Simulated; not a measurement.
A starting guess for CdIn2O4:

```
CELL_PARAMETERS angstrom
      0.00000     4.40190     4.40190
      4.40190     0.00000     4.40190
      4.40190     4.40190     0.00000
ATOMIC_POSITIONS crystal
  In 0.62500 0.62500 0.62500
  In 0.12500 0.62500 0.62500
  In 0.62500 0.12500 0.62500
  In 0.62500 0.62500 0.12500
  Cd 0.25000 0.25000 0.25000
  Cd 0.00000 0.00000 0.00000
  O  0.86260 0.86260 0.86260
  O  0.41220 0.86260 0.86260
  O  0.86260 0.41220 0.86260
  O  0.86260 0.86260 0.41220
  O  0.38740 0.38740 0.38740
  O  0.83780 0.38740 0.38740
  O  0.38740 0.83780 0.38740
  O  0.38740 0.38740 0.83780
```

Q: What pressure and largest force component does plane-wave PAW LDA find here?

A: 19.5 GPa and 0.27 eV/Å.

Q: Cell and atoms are relaxed under the start's symmetry. What changes?

A: The volume grows by 10.2 % and the energy changes by -69 meV/atom; space group Fd-3m. Structure at the end of this first relaxation, on a 5×5×5 k-mesh:
```
CELL_PARAMETERS angstrom
      0.00000     4.54624     4.54624
      4.54624     0.00000     4.54624
      4.54624     4.54624     0.00000
ATOMIC_POSITIONS crystal
  In 0.62500 0.62500 0.62500
  In 0.12500 0.62500 0.62500
  In 0.62500 0.12500 0.62500
  In 0.62500 0.62500 0.12500
  Cd 0.25000 0.25000 0.25000
  Cd 0.00000 0.00000 0.00000
  O  0.86246 0.86246 0.86246
  O  0.41261 0.86246 0.86246
  O  0.86246 0.41261 0.86246
  O  0.86246 0.86246 0.41261
  O  0.38754 0.38754 0.38754
  O  0.83739 0.38754 0.38754
  O  0.38754 0.83739 0.38754
  O  0.38754 0.38754 0.83739
```

Symmetry was held in the LDA relaxation.

Potentials: the later of the program's two PAW sets.
